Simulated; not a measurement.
Given:

CoIrN2:
```cif
data_CoIrN2
_chemical_formula_sum 'Co1 Ir1 N2'
_space_group_name_H-M_alt 'P 1'
_space_group_IT_number 1
_cell_length_a 6.26846
_cell_length_b 6.26846
_cell_length_c 6.26846
_cell_angle_alpha 24.993
_cell_angle_beta 24.993
_cell_angle_gamma 24.993
loop_
_space_group_symop_operation_xyz
  'x, y, z'
loop_
_atom_site_label
_atom_site_type_symbol
_atom_site_fract_x
_atom_site_fract_y
_atom_site_fract_z
_atom_site_occupancy
Co1 Co 0.50000 0.50000 0.50000 1
Ir1 Ir 0.00000 0.00000 0.00000 1
N1 N 0.89364 0.89364 0.89364 1
N2 N 0.10636 0.10636 0.10636 1
```
The run is spin-polarised; directions of the spins, atom by atom: ↑ 0 0 0.

This is the r²SCAN-relaxed structure.

Question: All from r²SCAN (plane waves, PAW), unless another level is named. Predict the electronic character.

Answer: metallic (no gap).

Question: Next, the formation energy from the elements (no fitted shifts)?

Answer: 0.33 eV/atom.

Question: Predict the density of states at the Fermi level.

Answer: 0.61 states/eV per atom (mean over ±0.08 eV).

Space group R-3m. The start of the workflow was typed in or built on a structure type; neither database checked (COD, Materials Project) lists it. Whether it is the stable phase at ambient conditions was not checked. Symmetry was held in the r²SCAN relaxation; whether a distortion lowers the energy is not shown. Spin order of the final state: ferromagnetic, the only order run, not a proven ground state. Its formation energy is positive at this level, so the cell may be metastable or incomplete. Other orbital occupations within this spin state were not tried. No Hubbard U is applied. The references are the lowest solids computed at this level, not always the standard phases (solids in place of the gases). Scalar-relativistic: spin–orbit coupling is off unless named, which matters more the heavier the elements.

Potentials: the later of the program's two PAW sets.
